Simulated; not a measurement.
Input file for the program:

Input:
```yaml
crystal:
  lattice:
    - [2.7565286207, 1.5914825412, 4.8451360053]
    - [-2.7565286207, 1.5914825412, 4.8451360053]
    - [0.0, -3.1829650824, 4.8451360053]
  atoms:
    - { symbol: In, position: [0.6425662869, 0.6425662869, 0.6425662869] }
    - { symbol: In, position: [0.3574337131, 0.3574337131, 0.3574337131] }
    - { symbol: In, position: [0.8574337131, 0.8574337131, 0.8574337131] }
    - { symbol: In, position: [0.1425662869, 0.1425662869, 0.1425662869] }
    - { symbol: O, position: [0.0458882872, 0.75, 0.4541117128] }
    - { symbol: O, position: [0.9541117128, 0.25, 0.5458882872] }
    - { symbol: O, position: [0.4541117128, 0.0458882872, 0.75] }
    - { symbol: O, position: [0.5458882872, 0.9541117128, 0.25] }
    - { symbol: O, position: [0.75, 0.4541117128, 0.0458882872] }
    - { symbol: O, position: [0.25, 0.5458882872, 0.9541117128] }
kpoints:
  mp_grid: { grid: [6, 6, 6] }
basis: { xc_grid: 2 }
hamiltonian:
  xc: pbesol
  pseudopotentials: { kind: paw }
scf:
  occupations: { method: gaussian, width: 0.01 }
relax:
  f_tol: 0.002
  max_steps: 60
  cell: { stress_tol: 0.015 }
output: { eigenvalues: true }
```

Output (shortened):

```
Pseudopotential: In, paw, valence charge 13
Pseudopotential: O, paw, valence charge 6
Functional definition: PBEsol
Crystal: 10 atoms, lattice volume = 127.533 Å³
Basis set: ecut = 420 eV, 2489 PW (Γ), exchange–correlation on 80×80×80 points (8 copies of the dense FFT grid, shifted against one another)
Bands: 54, of which v1, the nominal top of the filled ones, is band 44 counted from 1 (43 counted from 0)
Symmetry: 12 space group operations
Space group: R-3c (ITA 167), of the structure as read, at distance tolerance 5.0e-5 Å
k-points: 32 of 216
SCF iter   1: F=—  HF=-25467.661723 eV  |F-HF|=—  |Δ(HF+E_count)|=         —  Δρ=1.67e-2  dr2=2.90e-1  ethr=1.77e-3  ⟨swp⟩=6.3  Hψ=7175  notcnv=0  defer=3
preconditioner: auto → Resta (q_TF=auto, 2.565 Å⁻¹)
SCF iter   2: F=—  HF=-25467.583759 eV  |F-HF|=—  |Δ(HF+E_count)|=   7.80e-2  Δρ=3.08e-3  dr2=5.83e-3  ethr=3.29e-4  ⟨swp⟩=2.0  Hψ=2688  notcnv=0  defer=151
SCF iter   3: F=—  HF=-25467.582363 eV  |F-HF|=—  |Δ(HF+E_count)|=   1.40e-3  Δρ=1.22e-3  dr2=1.29e-3  ethr=6.63e-6  ⟨swp⟩=2.1  Hψ=2924  notcnv=0  defer=151
SCF iter   4: F=—  HF=-25467.582270 eV  |F-HF|=—  |Δ(HF+E_count)|=   9.27e-5  Δρ=3.99e-4  dr2=1.67e-4  ethr=1.46e-6  ⟨swp⟩=2.0  Hψ=2222  notcnv=0  defer=151
SCF iter   5: F=—  HF=-25467.582283 eV  |F-HF|=—  |Δ(HF+E_count)|=   1.29e-5  Δρ=5.95e-5  dr2=6.80e-6  ethr=1.89e-7  ⟨swp⟩=2.0  Hψ=2817  notcnv=0  defer=151
SCF iter   6: F=—  HF=-25467.582296 eV  |F-HF|=—  |Δ(HF+E_count)|=   1.27e-5  Δρ=8.42e-6  dr2=1.35e-7  ethr=7.73e-9  ⟨swp⟩=2.3  Hψ=2548  notcnv=0  defer=151
SCF iter   7: F=-25467.582296 eV  HF=-25467.582296 eV  |F-HF|=4.11e-9  |Δ(HF+E_count)|=   9.85e-8  Δρ=1.90e-6  dr2=6.25e-9  ethr=1.14e-10  ⟨swp⟩=9.8  Hψ=7204  notcnv=0
SCF 1 converged in 7 iterations: F = -25467.582296 eV  dr2 = 6.25e-9
relax step   1: F+E_penalty+E_count = -25467.58229601 eV  Δ(F+E_penalty+E_count) = +0.000e0 eV  max|allowed force component| = 4.131e-3 eV/Å  Δτ_max = 0.0000 Å  P = -0.029 GPa  Ω = 127.533 Å³  (7 SCF iters, dr2 threshold 1.00e-7 eV, accepted)
Crystal: 10 atoms, lattice volume = 127.505 Å³
iter 1 solved again at ethr=7.42e-9 eV; its pass at ethr=3.10e-3 eV (dr2=6.53e-6 eV) is discarded
SCF iter   1: F=—  HF=-25467.582427 eV  |F-HF|=—  |Δ(HF+E_count)|=         —  Δρ=8.99e-5  dr2=6.48e-6  ethr=7.42e-9  ⟨swp⟩=2.2  Hψ=6556  notcnv=0
preconditioner: auto → Resta (q_TF=auto, 2.565 Å⁻¹)
SCF iter   2: F=—  HF=-25467.582427 eV  |F-HF|=—  |Δ(HF+E_count)|=   3.01e-7  Δρ=3.53e-5  dr2=8.58e-7  ethr=7.36e-9  ⟨swp⟩=2.0  Hψ=2368  notcnv=0
SCF iter   3: F=—  HF=-25467.582427 eV  |F-HF|=—  |Δ(HF+E_count)|=   2.86e-7  Δρ=7.10e-6  dr2=6.17e-8  ethr=9.75e-10  ⟨swp⟩=2.0  Hψ=2382  notcnv=0
SCF iter   4: F=—  HF=-25467.582427 eV  |F-HF|=—  |Δ(HF+E_count)|=   3.78e-9  Δρ=3.90e-6  dr2=1.79e-8  ethr=7.01e-11  ⟨swp⟩=2.2  Hψ=2960  notcnv=0
SCF iter   5: F=-25467.582427 eV  HF=-25467.582427 eV  |F-HF|=5.82e-11  |Δ(HF+E_count)|=  7.79e-10  Δρ=7.71e-7  dr2=1.51e-9  ethr=2.63e-12  ⟨swp⟩=3.1  Hψ=5945  notcnv=0
SCF 2 converged in 5 iterations: F = -25467.582427 eV  dr2 = 1.51e-9
relax step   2: F+E_penalty+E_count = -25467.58242651 eV  Δ(F+E_penalty+E_count) = -1.305e-4 eV  max|allowed force component| = 1.965e-3 eV/Å  Δτ_max = 0.0005 Å  P = +0.003 GPa  Ω = 127.505 Å³  energy of the carried Pulay correction = +1.250e-4 eV  (5 SCF …
Crystal: 10 atoms, lattice volume = 127.505 Å³
iter 1 solved again at ethr=7.84e-9 eV; its pass at ethr=3.10e-3 eV (dr2=6.90e-6 eV) is discarded
SCF iter   1: F=—  HF=-25467.582381 eV  |F-HF|=—  |Δ(HF+E_count)|=         —  Δρ=1.14e-6  dr2=1.51e-9  ethr=7.84e-9  ⟨swp⟩=4.1  Hψ=12964  notcnv=0
preconditioner: auto → Resta (q_TF=auto, 2.565 Å⁻¹)
SCF iter   2: F=—  HF=-25467.582382 eV  |F-HF|=—  |Δ(HF+E_count)|=   1.78e-6  Δρ=6.63e-7  dr2=6.96e-10  ethr=1.71e-12  ⟨swp⟩=2.9  Hψ=3941  notcnv=0
SCF iter   3: F=—  HF=-25467.582382 eV  |F-HF|=—  |Δ(HF+E_count)|=  3.64e-10  Δρ=1.88e-7  dr2=4.01e-11  ethr=1.00e-12  ⟨swp⟩=2.8  Hψ=3376  notcnv=0
SCF iter   4: F=-25467.582382 eV  HF=-25467.582382 eV  |F-HF|=7.28e-12  |Δ(HF+E_count)|=  3.64e-12  Δρ=8.16e-8  dr2=7.36e-12  ethr=1.00e-12  ⟨swp⟩=6.1  Hψ=6954  notcnv=0
SCF 3 converged in 4 iterations: F = -25467.582382 eV  dr2 = 7.36e-12
relax step   3: F+E_penalty+E_count = -25467.58238249 eV  Δ(F+E_penalty+E_count) = +4.402e-5 eV  max|allowed force component| = 1.971e-3 eV/Å  Δτ_max = 0.0000 Å  P = +0.001 GPa  Ω = 127.505 Å³  stress off target by 2.63e-2 GPa  SCF on the basis re-selected at …
basis re-selected at this cell: Δ(F+E_penalty+E_count) = +4.402e-5 eV, ΔP = -0.001 GPa vs the last step
Crystal: 10 atoms, lattice volume = 127.513 Å³
iter 1 solved again at ethr=1.28e-9 eV; its pass at ethr=3.10e-3 eV (dr2=1.12e-6 eV) is discarded
SCF iter   1: F=—  HF=-25467.582341 eV  |F-HF|=—  |Δ(HF+E_count)|=         —  Δρ=4.01e-5  dr2=1.06e-6  ethr=1.28e-9  ⟨swp⟩=3.0  Hψ=7334  notcnv=0
preconditioner: auto → Resta (q_TF=auto, 2.565 Å⁻¹)
SCF iter   2: F=—  HF=-25467.582342 eV  |F-HF|=—  |Δ(HF+E_count)|=   1.80e-6  Δρ=1.84e-5  dr2=2.26e-7  ethr=1.20e-9  ⟨swp⟩=2.0  Hψ=2295  notcnv=0
SCF iter   3: F=—  HF=-25467.582342 eV  |F-HF|=—  |Δ(HF+E_count)|=   3.89e-8  Δρ=4.02e-6  dr2=2.07e-8  ethr=2.57e-10  ⟨swp⟩=2.0  Hψ=2397  notcnv=0
SCF iter   4: F=—  HF=-25467.582342 eV  |F-HF|=—  |Δ(HF+E_count)|=   3.21e-9  Δρ=2.85e-6  dr2=9.12e-9  ethr=2.35e-11  ⟨swp⟩=2.0  Hψ=3086  notcnv=0
SCF iter   5: F=-25467.582342 eV  HF=-25467.582342 eV  |F-HF|=1.27e-10  |Δ(HF+E_count)|=   1.66e-9  Δρ=4.90e-7  dr2=3.52e-10  ethr=1.97e-12  ⟨swp⟩=3.1  Hψ=6204  notcnv=0
SCF 4 converged in 5 iterations: F = -25467.582342 eV  dr2 = 3.52e-10
relax step   4: F+E_penalty+E_count = -25467.58234229 eV  Δ(F+E_penalty+E_count) = +4.020e-5 eV  max|allowed force component| = 1.051e-3 eV/Å  Δτ_max = 0.0002 Å  P = -0.002 GPa  Ω = 127.513 Å³  energy of the carried Pulay correction = -4.273e-5 eV  (5 SCF …
Crystal: 10 atoms, lattice volume = 127.513 Å³
iter 1 solved again at ethr=7.86e-9 eV; its pass at ethr=3.10e-3 eV (dr2=6.92e-6 eV) is discarded
SCF iter   1: F=—  HF=-25467.582307 eV  |F-HF|=—  |Δ(HF+E_count)|=         —  Δρ=1.38e-6  dr2=6.30e-10  ethr=7.86e-9  ⟨swp⟩=4.1  Hψ=12939  notcnv=0
preconditioner: auto → Resta (q_TF=auto, 2.565 Å⁻¹)
SCF iter   2: F=—  HF=-25467.582309 eV  |F-HF|=—  |Δ(HF+E_count)|=   1.70e-6  Δρ=7.32e-7  dr2=2.34e-10  ethr=1.00e-12  ⟨swp⟩=2.9  Hψ=3949  notcnv=0
SCF iter   3: F=—  HF=-25467.582309 eV  |F-HF|=—  |Δ(HF+E_count)|=  3.89e-10  Δρ=1.06e-7  dr2=1.84e-11  ethr=1.00e-12  ⟨swp⟩=1.2  Hψ=1734  notcnv=0
SCF iter   4: F=-25467.582309 eV  HF=-25467.582309 eV  |F-HF|=7.28e-12  |Δ(HF+E_count)|=  3.64e-12  Δρ=4.69e-8  dr2=2.88e-12  ethr=1.00e-12  ⟨swp⟩=5.2  Hψ=6751  notcnv=0
SCF 5 converged in 4 iterations: F = -25467.582309 eV  dr2 = 2.88e-12
relax step   5: F+E_penalty+E_count = -25467.58230881 eV  Δ(F+E_penalty+E_count) = +3.348e-5 eV  max|allowed force component| = 1.055e-3 eV/Å  Δτ_max = 0.0000 Å  P = -0.002 GPa  Ω = 127.513 Å³  stress off target by 6.51e-3 GPa  SCF on the basis re-selected at …
basis re-selected at this cell: Δ(F+E_penalty+E_count) = +3.348e-5 eV, ΔP = +0.000 GPa vs the last step
the relaxation is at rest under the 12 symmetry operations that the run kept from its start: a minimum is not shown …
SCF converged after 4 iterations
Stability not checked: this state was not tested for a lower state beside it, because too few of the mixer's solves of this state at the end of the SCF gave a …
Free energy (F): -25467.582309 eV
Harris-Foulkes:  -25467.582309 eV  (|F-HF|=7.28e-12)
Internal energy: -25467.582309 eV  (E = F + TS)
E sigma→0 (E₀):  -25467.582309 eV
Fermi energy:    9.237316 eV
--- Per-component energies (eV) ---
  E_band       = 16.180992
  E_kinetic    = 2029.194286
  E_local      = -5894.600710  (includes V_loc(G=0)·N_el)
  E_nonlocal   = 1780.310419
  E_hartree    = 2257.582257
  E_xc         = -1284.365070
  E_vxc        = -953.448433  (∫ρ·V_xc dr)
  E_paw        = -17273.592592  (= ΣΔE_a)
  E_vpaw       = -1460.453455  (= ΣTr[D̂ρ^β])
  E_aug_tail   = 0.014318  (compensation charges beyond the density's cutoff)
  E_ewald      = -7083.280554
  E_core_change = 1.155337  (= ΣΔE_core)
  E_smearing   =  0.000000  (= −TS)
  E_closure    =  0.000000  (closes the sum)
  Σ components = -25467.582309   (vs F -25467.582309, Δ=0.00e0)
  [band-id]    e_kinetic+e_local+e_nonlocal+2·e_hartree+e_vxc+e_vpaw+e_augmentation_tail = 16.180939   (vs E_band 16.180992, Δ=-5.35e-5)
--- Forces (eV/Å), atoms counted from 1 ---
  atom   1  In     0.00000000     0.00000000    -0.00031864
  atom   2  In     0.00000000     0.00000000     0.00031864
  atom   3  In     0.00000000     0.00000000     0.00031864
  atom   4  In     0.00000000     0.00000000    -0.00031864
  atom   5  O      0.00052728     0.00091328     0.00000000
  atom   6  O     -0.00052728    -0.00091328     0.00000000
  atom   7  O     -0.00105456     0.00000000     0.00000000
  atom   8  O      0.00105456     0.00000000     0.00000000
  atom   9  O      0.00052728    -0.00091328     0.00000000
  atom  10  O     -0.00052728     0.00091328     0.00000000
  max |Σ_I F_I| component: 1.62e-17 eV/Å
--- Stress (GPa, compression-positive) ---
        0.000174       0.000000       0.000000
        0.000000       0.000174       0.000000
        0.000000       0.000000      -0.006515
  P = ⅓ Tr σ = -0.0021 GPa (-0.021 kbar)
--- Band table (eV; the first three rows and the last of 32) ---
  k-point 0: bands = ["-8.8554", "-7.9501", "-7.9501", "-7.7372", "-7.7372", "-7.6502", "-3.5919", "-3.5919", "-3.4387", "-3.4343", "-3.4343", "-3.3041", "-3.2794", "-3.2794", "-3.2359", "-3.2359", "-3.1822", "-3.1822", "-3.0661", "-3.0636", "-3.0636", …
  k-point 1: bands = ["-8.7779", "-7.9412", "-7.9351", "-7.8076", "-7.7537", "-7.6757", "-3.5752", "-3.5614", "-3.4623", "-3.4424", "-3.4129", "-3.3220", "-3.2681", "-3.2631", "-3.2553", "-3.2393", "-3.1936", "-3.1799", "-3.0874", "-3.0612", "-3.0601", …
  k-point 2: bands = ["-8.5671", "-8.0080", "-7.9081", "-7.8909", "-7.7982", "-7.7399", "-3.5523", "-3.5127", "-3.4579", "-3.4342", "-3.3884", "-3.3426", "-3.3061", "-3.2853", "-3.2475", "-3.2382", "-3.1866", "-3.1636", "-3.1262", "-3.0624", "-3.0548", …
  k-point 31: bands = ["-8.2912", "-8.2912", "-7.8461", "-7.8461", "-7.8461", "-7.8461", "-3.4887", "-3.4887", "-3.4730", "-3.4730", "-3.4730", "-3.4730", "-3.3019", "-3.3019", "-3.3019", "-3.3019", "-3.0799", "-3.0799", "-3.0799", "-3.0799", "-2.9613", …
--- Relaxed structure (3 steps of the walk, 3 accepted, 2 SCFs on fresh bases) ---
  F+E_penalty+E_count = -25467.58230881 eV   max|allowed force component| = 1.055e-3 eV/Å   (the final SCF, on the basis selected at the relaxed cell)
  cell:  # Å, volume = 127.5130 Å³
    - [2.7562062376402676, 1.5912964132437344, 4.845520120750795]
    - [-2.7562062376402676, 1.5912964132437344, 4.845520120750795]
    - [0.0, -3.1825928264874683, 4.845520120750795]
  atoms:
    - { symbol: In, position: [0.6425454313252259, 0.6425454313252259, 0.6425454313252259] }
    - { symbol: In, position: [0.35745456867477415, 0.35745456867477415, 0.3574545686747741] }
    - { symbol: In, position: [0.8574545686747741, 0.8574545686747741, 0.857454568674774] }
    - { symbol: In, position: [0.14254543132522593, 0.14254543132522593, 0.14254543132522593] }
    - { symbol: O, position: [0.045854803887463436, 0.7500000000000001, 0.4541451961125366] }
    - { symbol: O, position: [0.9541451961125367, 0.25000000000000006, 0.5458548038874634] }
    - { symbol: O, position: [0.4541451961125367, 0.04585480388746349, 0.75] }
    - { symbol: O, position: [0.5458548038874635, 0.9541451961125366, 0.24999999999999994] }
    - { symbol: O, position: [0.75, 0.4541451961125366, 0.04585480388746338] }
    - { symbol: O, position: [0.25, 0.5458548038874635, 0.9541451961125366] }
```

Cost: around 70 core-seconds (rough) on shared cores.

The first step of the workflow began from a Materials Project structure, measured or hypothetical; the Crystallography Open Database files this formula in space group No. 167, but the cells were not matched. It is not the phase usual at ambient conditions (space group No. 206). The cell was relaxed with PBEsol under the symmetry of its start; its stability against distortions is not shown here. Scalar-relativistic: spin–orbit coupling is off unless named, which matters more the heavier the elements.

Potentials: the later of the program's two PAW sets.

The program is a plane-wave DFT code.
